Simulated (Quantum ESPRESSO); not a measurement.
Field gradients of Cs2NaScF6 from a PBE PAW density (pw.x of a modified build of Quantum ESPRESSO, JTH datasets) with the all-electron reconstruction of Petrilli and co-workers. The input of pw.x:

```
&CONTROL
  calculation = 'scf'
  prefix = 'x'
  pseudo_dir = './pseudo'
  outdir = './out'
  tprnfor = .true.
/
&SYSTEM
  ibrav = 0
  nat = 10
  ntyp = 4
  ecutwfc = 60
  ecutrho = 240
  occupations = 'fixed'
  nbnd = 44
/
&ELECTRONS
  conv_thr = 1e-11
/
ATOMIC_SPECIES
Cs 132.905 Cs.GGA_PBE-JTH.UPF
Na 22.990 Na.GGA_PBE-JTH.UPF
Sc 44.956 Sc.GGA_PBE-JTH.UPF
F 18.998 F.GGA_PBE-JTH.UPF
CELL_PARAMETERS angstrom
   -0.000000000000     4.541414500000     4.406521000000
    4.541414500000    -0.000000000000     4.406521000000
    4.541414500000     4.541414500000     0.000000000000
ATOMIC_POSITIONS crystal
Cs     0.750000000000     0.750000000000     0.750000000000
Cs     0.250000000000     0.250000000000     0.250000000000
Na     0.500000000000     0.500000000000     0.500000000000
Sc    -0.000000000000    -0.000000000000     0.000000000000
F      0.773924900800     0.226075099200     0.226075099200
F      0.226075099200     0.773924900800     0.773924900800
F      0.226075099200     0.773924900800     0.226075099200
F      0.773924900800     0.226075099200     0.773924900800
F      0.231969448900     0.231969448900     0.768030551100
F      0.768030551100     0.768030551100     0.231969448900
K_POINTS automatic
5 5 5 0 0 0
```
The cell was made here from a computed Materials Project entry: strained by -2 % along the cube axis and by +1 % across it, atoms relaxed (PBE without dispersion, pw.x of Quantum ESPRESSO, symmetry kept). The parent is Cs2NaScF6 in Fm-3m; whether this form has been observed was not checked. Stability against distortions was not tested. The run has no spin polarisation.

Vzz is the sum of three terms, each taken along its main axis: the smooth valence density, the ions (nucleus and frozen core) with the augmentation charges of all other spheres, and the all-electron minus smooth density in the atom's own sphere. The split hangs on the datasets.  Cores are frozen. Against all-electron runs on small test molecules, this scheme's |Vzz| missed by −11 % on Sc, −6 to +4 % (−29 % in KF) on F. Cs, Na had no test against all-electron runs. Spin–orbit coupling is left out, a limit on Cs.

```
site                   smooth valence density  ions and other spheres  own sphere  Vzz (a.u.)
---------------------  ----------------------  ----------------------  ----------  ----------
Cs (atoms 1, 2)                         0.002                  -0.002         [?]         [?]
Na (atom 3)                            -0.047                   0.043         [?]         [?]
Sc (atom 4)                            -0.006                   0.006         [?]         [?]
F1 (atoms 5, 6, 7, 8)                  -0.232                   0.295         [?]         [?]
F2 (atoms 9, 10)                       -0.257                   0.320         [?]         [?]
```

Question: Fill in the missing entries.

Answer: 
- Cs (atoms 1, 2), own sphere: 0.024
- Cs (atoms 1, 2), Vzz (a.u.): 0.024
- Na (atom 3), own sphere: -0.055
- Na (atom 3), Vzz (a.u.): -0.059
- Sc (atom 4), own sphere: -0.032
- Sc (atom 4), Vzz (a.u.): -0.032
- F1 (atoms 5, 6, 7, 8), own sphere: 0.269
- F1 (atoms 5, 6, 7, 8), Vzz (a.u.): 0.333
- F2 (atoms 9, 10), own sphere: 0.259
- F2 (atoms 9, 10), Vzz (a.u.): 0.322
